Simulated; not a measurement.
P (fcc (Cu type), Fm-3m) under volume change, DFT-LDA with PAW potentials, scaled uniformly.

| V (Å³/atom) | E − E(relaxed) (meV/atom) | P (GPa) |
|---|---|---|
| 12.644 | 42.5 | 12.05 |
| 13.061 | 17.4 | 7.30 |
| 13.478 | ___ | ___ |
| 13.894 | 0.0 | 0.00 |
| 14.311 | 4.0 | -3.05 |
| 14.728 | 15.6 | -5.77 |
| 15.145 | ___ | ___ |

Task: Fill in the missing entries.

Result: 
- 15.145, E − E(relaxed) (meV/atom): 33.6
- 15.145, P (GPa): -7.99
- 13.478, E − E(relaxed) (meV/atom): 4.0
- 13.478, P (GPa): 3.17

Task: What does a third-order Birch–Murnaghan fit give for V₀, B₀ and B′?

Result: V₀ = 13.88 Å³/atom, B₀ = 108 GPa, B′ = 3.9.

The start of the workflow was typed in or built on a structure type; neither database checked (COD, Materials Project) lists it. It is not the phase usual at ambient conditions (space group No. 64). The cell was relaxed with LDA under the symmetry of its start. At this level the phase is mechanically unstable.

Potentials: the earlier of the program's two PAW sets. The files were generated under PBE; for other functionals the program regenerates the frozen cores, and for LDA and PBEsol the local potential too.
